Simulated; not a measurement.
Starting cell, NbC (rock salt):

```xyz
2
Lattice="0.0000 2.2409 2.2409 2.2409 0.0000 2.2409 2.2409 2.2409 0.0000" Properties=species:S:1:pos:R:3 pbc="T T T"
C      0.0000     0.0000     0.0000
Nb     2.2409     2.2409     2.2409
```

In this cell atom 1 (C, nearest neighbour Nb at 2.241 Å; its periodic images, 3.2 Å or more away, move with it) is moved by u·(1.000, 0.000, 0.000) + v·(0.000, 0.000, 1.000); the rest is frozen.

Computed with r2SCAN (plane waves to 500 eV, PAW, scalar-relativistic). k mesh 14×14×14 (Γ-centred), Fermi-Dirac smearing 0.05 eV. Stress and pressure are positive under compression. With partly filled bands, energies and forces of such displacements shift with the k mesh and the smearing. NbC is run without spin polarisation. NbC was relaxed with its symmetry unable to fall. The last digit holds for this mesh only.

Changes of P (GPa) from the point u = 0.000 Å, v = 0.000 Å when one coordinate moves alone (two changes are said to add if the coupling is within 5 % of the smaller one, nearly so within 20 %):

| point | change |
|---|---|
| u = 0.000 Å, v = -0.340 Å | 15.87 |
| u = 0.000 Å, v = -0.227 Å | 6.83 |
| u = 0.000 Å, v = -0.113 Å | 1.68 |
| u = -0.340 Å, v = 0.000 Å | 15.87 |
| u = -0.227 Å, v = 0.000 Å | 6.83 |
| u = -0.113 Å, v = 0.000 Å | 1.68 |
| u = 0.113 Å, v = 0.000 Å | 1.68 |
| u = 0.227 Å, v = 0.000 Å | 6.83 |
| u = 0.340 Å, v = 0.000 Å | 15.87 |
| u = 0.000 Å, v = 0.113 Å | 1.68 |
| u = 0.000 Å, v = 0.227 Å | 6.83 |
| u = 0.000 Å, v = 0.340 Å | 15.87 |

Task: What is the change at u = -0.113 Å, v = 0.113 Å, where both move, and how far is it from the sum?

Result: The sum of the single changes is 1.68 + (1.68) = 3.36; the calculation gives 3.30, so they add (within 5 % of the smaller single change).

Task: What is the change at u = -0.113 Å, v = -0.340 Å, where both move, and how far is it from the sum?

Result: The sum of the single changes is 1.68 + (15.87) = 17.55; the calculation gives 16.98, so the coupling contributes -0.57 (over 20 % of the smaller single change, not additive).

Task: Do the two effects add at u = -0.340 Å, v = -0.227 Å? Give the computed change.

Result: The sum of the single changes is 15.87 + (6.83) = 22.70; the calculation gives 20.61, so the coupling contributes -2.09 (over 20 % of the smaller single change, not additive).

(For displaced atoms, the force is minus the slope of the energy, and its curvature is a force constant, which sets phonon frequencies.)
